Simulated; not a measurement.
The relaxed structure here is a generated cell of YGe2: the first start was made by a random draw of sites in a space group, and the end was not matched to a known phase here, so it may be hypothetical.

A relaxed structure of YGe₂. Space group P4/mmm (No. 123). Computed with r2SCAN (plane waves to 500 eV, PAW, scalar-relativistic).

```xyz
6
Lattice="6.0542 0.0000 0.0000 0.0000 6.0542 0.0000 0.0000 0.0000 4.7833" Properties=species:S:1:pos:R:3 pbc="T T T"
Ge     4.2142     0.0000     0.0000
Ge     1.8401     0.0000     0.0000
Ge     0.0000     4.2142     0.0000
Ge     0.0000     1.8401     0.0000
Y      0.0000     0.0000     2.3916
Y      3.0271     3.0271     0.0000
```

| Property | Value |
|---|---|
| Volume per atom | 29.22 Å³ |
| Density | 4.44 g/cm³ |
| Band gap | no gap (metallic) |
| Density of states at the Fermi level | about 0.75 states/eV/atom (0.05 eV Fermi–Dirac broadening, 8×8×10 k-mesh) |
| Shortest distances | Ge–Ge 2.37 Å; Ge–Y 3.02 Å |
| k-mesh | 8×8×10 |

Band energies at high-symmetry points (eV from the Fermi level; labels of this space group; no spin-orbit coupling), from −5 eV up to 2.0 eV:

```csv
point,energies
Γ,-3.14 -2.42 -1.06 -1.06 -0.68 -0.45 -0.45 0.53 1.28 1.88 1.88 1.91
X,-3.62 -3.53 -2.15 -2.06 -1.44 -0.95 -0.85 0.08 1.12 1.20 1.57 1.99
M,-3.29 -2.37 -2.37 -2.27 -2.27 -0.83 -0.82 -0.68 -0.11
Z,-4.98 -4.43 -2.86 -1.53 -0.49 -0.49 -0.27 -0.27 1.12 1.80 1.84 1.84
R,-3.98 -3.59 -3.29 -2.55 -0.93 -0.49 -0.37 0.08 0.29 0.97 1.47
A,-4.80 -2.99 -2.85 -2.79 -2.79 -2.61 -2.61 -0.73 0.11 0.28 0.69
```

The calculation was run without spin polarisation, so magnetic order was not tested.

The run could not lose the symmetry of its start, so the end can be a saddle point.
